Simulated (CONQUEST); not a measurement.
A relaxation of the atoms of WSe₂ (P1, 12 atoms in the cell; from Materials Project mp-1821, changed as shown).

```
WSe2
1.0
    3.37803     0.00000     0.00000
    0.00000     5.85092     0.00000
    0.00000     0.00000    13.97759
W Se
4 8
Cartesian
  1.68768   0.98437  10.46430
  0.00189   1.99343   3.49360
 -0.02135   3.92333  10.48665
  1.70258   4.84354   3.52305
 -0.00024   1.92702  12.15639
  1.69998   0.99359   1.79289
  1.68996   0.97988   5.18710
 -0.01018   1.94041   8.79706
  1.66725   4.88237  12.18234
 -0.00011   3.86937   1.81668
  0.02477   3.88782   5.18787
  1.69185   4.88039   8.77761
```

Computed with PBE, numerical atomic orbitals double-zeta with polarisation (the shipped basis), PseudoDojo norm-conserving potentials made for PBE in CONQUEST.

CONQUEST settings:

| key | value |
|---|---|
| basis | DZP |
| Diag.MPMeshX, Y, Z | 5 3 2 |
| potentials | PseudoDojo norm-conserving PBE |
| Grid.GridCutoff | 140 Ha |
| DM.SolutionMethod | diagon |
| Diag.kT | 0.000367 Ha |
| Diag.GammaCentred | true |
| minE.SCTolerance | 1.0e-06 |
| SC.MaxIters | 100 |
| SC.LinearMixingFactor | 0.3 |
| AtomMove.TypeOfRun | cg |
| AtomMove.NumSteps | 40 |
| AtomMove.MaxForceTol | 1.94e-03 Ha/bohr |
| AtomMove.ReuseDM | true |

Results:

* **Number of valence electrons**: 184
* **Number of bands**: 220
* **Number of k-points after the program's reduction**: 23
* **Size of the basis**: 220
* **FFT grid**: 36 × 60 × 144
* **Free energy E − TS**: -34650.1708 eV
* **Pressure**: -1.30 GPa
* **Largest force (vector length)**: 0.039 eV/Å
* **Relaxation steps**: 3

Final positions (fractional):
```
W     0.4981    0.1666    0.7495
W     0.0020    0.3332    0.2503
W     0.9970    0.6672    0.7498
W     0.5030    0.8328    0.2504
Se    0.9980    0.3334    0.8701
Se    0.5022    0.1661    0.1297
Se    0.5020    0.1661    0.3711
Se    0.9980    0.3342    0.6289
Se    0.4957    0.8337    0.8705
Se    0.0030    0.6666    0.1297
Se    0.0042    0.6664    0.3711
Se    0.4969    0.8334    0.6289
```

Spin-orbit coupling is left out, which matters for bands and gaps with elements this heavy. The program uses no crystal symmetry, so grid and mesh can part values that symmetry would make equal. The atom-centred basis is finite, which shifts total energies, pressures and forces against plane waves. The structure comes from a collection of computed structures, made at another level of theory; the collection holds predicted forms beside known ones. Its lattice was then scaled.

Cost on one core: very roughly 13 core-minutes.
